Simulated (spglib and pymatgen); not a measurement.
Space group P3₁21 (No. 152); a = 4.986 Å, b = 4.986 Å, c = 11.463 Å, α = 90.00°, β = 90.00°, γ = 120.00°

```csv
atom,site,symmetry,x,y,z
Ga,3a,.2.,0.5515,0.5515,0.0000
As,3b,.2.,0.5533,0.5533,0.5000
O,6c,1,0.2990,0.3952,0.1290
O,6c,1,0.0754,0.6793,0.2843
```

Task: Decompose the zone-centre vibrations into irreducible representations and say which are IR or Raman active.

Result: Point group 32, 18 atoms in the primitive cell, 54 modes. Γ = 8A1 + 10A2 + 18E. Acoustic: A2 + E. IR active: 9A2 + 17E. Raman active: 8A1 + 17E. Silent: none. (Labels as in phonopy's character tables, standard setting.)

Task: State what symmetry allows for the dielectric, piezoelectric and elastic tensors.

Result: 
| Quantity | Result |
|---|---|
| Point group | 32 |
| Centre of inversion | no |
| Chiral (Sohncke) group | yes |
| Spontaneous polarisation | forbidden |
| Dielectric tensor | 2 independent; non-zero ε11, ε22, ε33 |
| Piezoelectric tensor | 2 independent; non-zero d11, d12, d14, d25, d26 |
| Elastic tensor | 6 independent; non-zero C11, C12, C13, C14, C22, C23, C24, C33, C44, C55, C56, C66 |

(Cartesian frame: a along x, b in the xy plane; Voigt indices.)

Coordinates from mp-3996 of the Materials Project (computed, not measured). Analysis: spglib and pymatgen, 0.01 Å.
